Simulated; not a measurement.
The relaxed structure here is a generated cell of AlCu: the first start was made by placing the elements on the sites of a structure type, and the end was not matched to a known phase here, so it may be hypothetical.

The end point of a relaxation of AlCu. All values below come from PBEsol (plane waves to 420 eV, PAW, scalar-relativistic).

```cif
data_Al2Cu2
_chemical_formula_sum 'Al2 Cu2'
_space_group_name_H-M_alt 'P 1'
_space_group_IT_number 1
_cell_length_a 4.90609
_cell_length_b 4.90609
_cell_length_c 3.99056
_cell_angle_alpha 90.000
_cell_angle_beta 90.000
_cell_angle_gamma 146.359
loop_
_space_group_symop_operation_xyz
  'x, y, z'
loop_
_atom_site_label
_atom_site_type_symbol
_atom_site_fract_x
_atom_site_fract_y
_atom_site_fract_z
_atom_site_occupancy
Al1 Al 0.84154 0.15846 0.75000 1
Al2 Al 0.15846 0.84154 0.25000 1
Cu1 Cu 0.57590 0.42410 0.75000 1
Cu2 Cu 0.42410 0.57590 0.25000 1
```

Find the space group and the Wyckoff positions (tolerance 0.01 Å).

Space group Cmcm (No. 63); a = 2.839 Å, b = 9.392 Å, c = 3.991 Å, α = 90.00°, β = 90.00°, γ = 90.00°

```csv
atom,site,symmetry,x,y,z
Al,4c,m2m,0.0000,0.1585,0.7500
Cu,4c,m2m,0.0000,0.5759,0.2500
```

Give the shortest distances between elements (the closest pairs, up to four, under 3.6 Å).

Cu–Cu 2.45 Å; Al–Cu 2.49 Å; Al–Al 2.84 Å.

- Volume per atom: 13.30 Å³
- Density: 5.65 g/cm³
- Band gap: zero (metallic)
- Density of states at the Fermi level: about 0.26 states/eV/atom (0.05 eV Fermi–Dirac broadening, 17×17×12 k-mesh)

No spin polarisation in the result.

The run could not lose the symmetry of its start, so the end can be a saddle point.
